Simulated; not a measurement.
Two states of TiAgS2

```xyz
8
Lattice="0.0000 5.4504 0.0000 5.4504 0.0000 0.0000 2.7252 2.7252 -5.4372" Properties=species:S:1:pos:R:3 pbc="T T T"
Ag    0.0000    0.0000    0.0000
Ag    2.7252    5.4504   -2.7186
Ti    2.7252    2.7252    0.0000
Ti    5.4504    2.7252   -2.7186
S     4.2824    4.0878   -4.0779
S     1.3626    3.8932   -1.3593
S     6.6184    6.8130   -4.0779
S     4.0878    1.5572   -1.3593
```

Level: r2SCAN; 500 eV; 5×5×5 Γ-centred mesh; gaussian occupations (width 0.0104 eV); the program, fixed geometry. The cell carries a charge of -1 e on a uniform background.

State A: Ti3 up, Ti4 down (collinear spin). State B: Ti3 up, Ti4 up (collinear spin).

**Question.** Which state is lower, and how do they differ?

**Answer.** State B is lower by 26.9 meV an atom at zero smearing.

```json
{"state": "A", "free energy (meV/atom)": "26.9", "largest moment in a small sphere (μB)": "0.63", "net moment (μB/cell)": "0.00", "gap on mesh (eV)": "metal", "pressure (GPa)": "n/a", "largest force (eV/Å)": "0.89"}
{"state": "B", "free energy (meV/atom)": "0.0", "largest moment in a small sphere (μB)": "0.98", "net moment (μB/cell)": "2.95", "gap on mesh (eV)": "metal", "pressure (GPa)": "n/a", "largest force (eV/Å)": "0.84"}
```

Origin: a known structure type with other elements, at an estimated volume, so it need not be a known compound. Caveats: charged cell with a uniform background.

Time and hardware: of two timed runs behind this (inputs of 8 atoms), the shorter needed 4.6 min of wall time and the longer 4.9 min, on one thread (processor not recorded). The program was a development build.
